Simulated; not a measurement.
ZnGaNO:
Space group Pna2₁ (No. 33); a = 5.601 Å, b = 6.432 Å, c = 5.187 Å, α = 90.00°, β = 90.00°, γ = 90.00°

```json
[
 {"atom": "Zn", "site": "4a", "symmetry": "1", "x": "0.0766", "y": "0.6150", "z": "0.0094"},
 {"atom": "Ga", "site": "4a", "symmetry": "1", "x": "0.0815", "y": "0.1342", "z": "0.9949"},
 {"atom": "O", "site": "4a", "symmetry": "1", "x": "0.0704", "y": "0.1138", "z": "0.3672"},
 {"atom": "N", "site": "4a", "symmetry": "1", "x": "0.0981", "y": "0.6330", "z": "0.3885"}
]
```

Relaxed at zero pressure with plane-wave PAW r²SCAN.

Task: The volume is raised by 6 % and shape and atoms relax at that volume. What pressure results, and how do the axes share the change?

Result: -8.4 GPa; a 1.9 %, b 2.1 %, c 1.9 %; the energy rises by 19 meV/atom.

Task: The gap sampled on the k-mesh is 1.70 eV before. And after?

Result: 1.47 eV.

Task: Give the new structure.

Result: 
Space group Pna2₁ (No. 33); a = 5.7070 Å, b = 6.5642 Å, c = 5.2873 Å, α = β = γ = 90.00°

```json
[
 {"atom": "Zn", "site": "4a", "symmetry": "1", "x": "0.0745", "y": "0.6136", "z": "0.0116"},
 {"atom": "Ga", "site": "4a", "symmetry": "1", "x": "0.0818", "y": "0.1340", "z": "0.9942"},
 {"atom": "O", "site": "4a", "symmetry": "1", "x": "0.0688", "y": "0.1123", "z": "0.3649"},
 {"atom": "N", "site": "4a", "symmetry": "1", "x": "0.0979", "y": "0.6341", "z": "0.3893"}
]
```

The phase is kept; no other phase was compared at this pressure.

Space group Pna2_1. The start of the workflow was typed in or built on a structure type; neither database checked (COD, Materials Project) lists it. Whether it is the stable phase at ambient conditions was not checked. Symmetry was held in the r²SCAN relaxation; whether a distortion lowers the energy is not shown. Spin–orbit coupling is left out wherever it is not named.

Potentials: the earlier of the program's two PAW sets. The files were generated under PBE; for other functionals the program regenerates the frozen cores, and for LDA and PBEsol the local potential too.
